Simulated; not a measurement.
Be2C:
```cif
data_CBe2
_chemical_formula_sum 'Be2 C1'
_space_group_name_H-M_alt 'P 1'
_space_group_IT_number 1
_cell_length_a 3.01774
_cell_length_b 3.01774
_cell_length_c 3.01774
_cell_angle_alpha 60.000
_cell_angle_beta 60.000
_cell_angle_gamma 60.000
loop_
_space_group_symop_operation_xyz
  'x, y, z'
loop_
_atom_site_label
_atom_site_type_symbol
_atom_site_fract_x
_atom_site_fract_y
_atom_site_fract_z
_atom_site_occupancy
Be1 Be 0.75000 0.75000 0.75000 1
Be2 Be 0.25000 0.25000 0.25000 1
C1 C 0.00000 0.00000 0.00000 1
```

Relaxed with LDA.

Q: Decompose the optical modes at the zone centre into irreducible representations, and say which are infrared and Raman allowed.

A: Point group m-3m: Γ_opt = T1u + T2g. Infrared: T1u. Raman: T2g.

Q: Assign frequencies (DFPT, LDA in a plane-wave PAW code; without the LO–TO term).

A: T1u 675, T2g 722 cm⁻¹.

Space group Fm-3m (fluorite or antifluorite type). The cell was relaxed with LDA under the symmetry of its start.

Potentials: the earlier of the program's two PAW sets. The files were generated under PBE; for other functionals the program regenerates the frozen cores, and for LDA and PBEsol the local potential too.
